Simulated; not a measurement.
Given:

MgSe:
```
CELL_PARAMETERS angstrom
      4.22189     0.00000     0.00000
     -2.11095     3.65627     0.00000
      0.00000     0.00000     6.81468
ATOMIC_POSITIONS crystal
  Mg 0.66667 0.33333 0.49819
  Mg 0.33333 0.66667 0.99819
  Se 0.66667 0.33333 0.87681
  Se 0.33333 0.66667 0.37681
```

This is the r²SCAN-relaxed structure.

Problem. All from DFT-r²SCAN with PAW potentials, unless another level is named. Give the HSE06 gap on the r²SCAN cell.

Solution. 3.64 eV.

Problem. Next, the electron effective mass?

Solution. 0.21, 0.22, 0.22 mₑ (principal values).

Problem. Predict the weight of the conduction-edge state by species (Voronoi cells).

Solution. Mg 58 %, Se 42 %.

Space group P6_3mc (wurtzite). The first step of the workflow began from a Materials Project structure, measured or hypothetical; the Crystallography Open Database copy checked does not list it. COD files the formula under space group No. 225, so this cell is another polymorph or a model. Its standing as an ambient phase is unchecked. Symmetry was held in the r²SCAN relaxation; its stability against distortions is not shown here. Spin–orbit coupling is left out wherever it is not named.

Potentials: the later of the program's two PAW sets.
